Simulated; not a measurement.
Task: Tb in space group P6_3/mmc (No. 194; Tb on 4f, Tb on 2b) is relaxed with LDA (plane waves, PAW). What lattice parameters of the conventional cell result?

Result: a = 3.336 Å, c = 16.301 Å.

The first step of the workflow began from a Materials Project structure, measured or hypothetical. Its sites differ from those of the usual phase in this space group: another stacking or structure type. The LDA relaxation kept the symmetry of its start; its stability against distortions is not shown here. The final state is ferromagnetic, chosen from 4 collinear starts compared on coarse meshes (ties went to the first, and starts can fall back to one state), not a proven ground state. Caveat: open 4f shells can settle in a state that is not the lowest. No Hubbard U is applied. Axis ratios of metals converge slowly with the k-mesh, so a and c are less sure than the volume. Scalar-relativistic: spin–orbit coupling is off unless named, which matters more the heavier the elements.

Potentials: the later of the program's two PAW sets.
